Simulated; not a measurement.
Ge3H:
```yaml
crystal:
  lattice:
    - [4.06853, 0.00000, 0.00000]
    - [-2.03426, 3.52345, 0.00000]
    - [0.00000, 0.00000, 47.00000]
  atoms:
    - { symbol: Ge, position: [0.00000, 0.00000, 0.42165] }
    - { symbol: Ge, position: [0.33333, 0.66667, 0.43842] }
    - { symbol: Ge, position: [0.33333, 0.66667, 0.49116] }
    - { symbol: Ge, position: [0.66667, 0.33333, 0.50884] }
    - { symbol: Ge, position: [0.66667, 0.33333, 0.56158] }
    - { symbol: Ge, position: [0.00000, 0.00000, 0.57835] }
    - { symbol: H, position: [0.00000, 0.00000, 0.38849] }
    - { symbol: H, position: [0.00000, 0.00000, 0.61151] }
```
Free-standing layer in the xy plane with vacuum along z and no interaction between images.

In-plane strain on the PBE-relaxed layer, atoms relaxed; the unnamed program at the PBE level (PAW). Strained cells keep their symmetry and size, so buckling under compression is not allowed; words on stability below refer to the unstrained layer.

| strain x / y (%) | ΔE (meV/atom) | tension xx (N/m) | tension yy (N/m) | thickness (Å) |
|---|---|---|---|---|
| -4 / -4 | … | … | … | … |
| -2 / -2 | … | … | … | … |
| -1 / 0 | 0.7 | -1.32 | -0.29 | 10.50 |
| 0 / 0 | 0.0 | 0.00 | 0.00 | 10.48 |
| 1 / 0 | 0.7 | 1.25 | 0.28 | 10.47 |
| 2 / 2 | 6.7 | 2.86 | 2.86 | 10.42 |
| 4 / 4 | 25.1 | 5.06 | 5.06 | 10.36 |

Q: Some entries are withheld; supply them.

A: 
- -2 / -2, ΔE (meV/atom): 7.4
- -2 / -2, tension xx (N/m): -3.48
- -2 / -2, tension yy (N/m): -3.48
- -2 / -2, thickness (Å): 10.55
- -4 / -4, ΔE (meV/atom): 31.3
- -4 / -4, tension xx (N/m): -7.64
- -4 / -4, tension yy (N/m): -7.64
- -4 / -4, thickness (Å): 10.63

Space group P-3m1 (diamond (111) sheet of 3 bilayers). The layer was typed in or built on a layer type; whether it exists free-standing was not checked. The PBE relaxation kept the symmetry of its start; whether a distortion lowers the energy is not shown.

Potentials: the earlier of the program's two PAW sets.
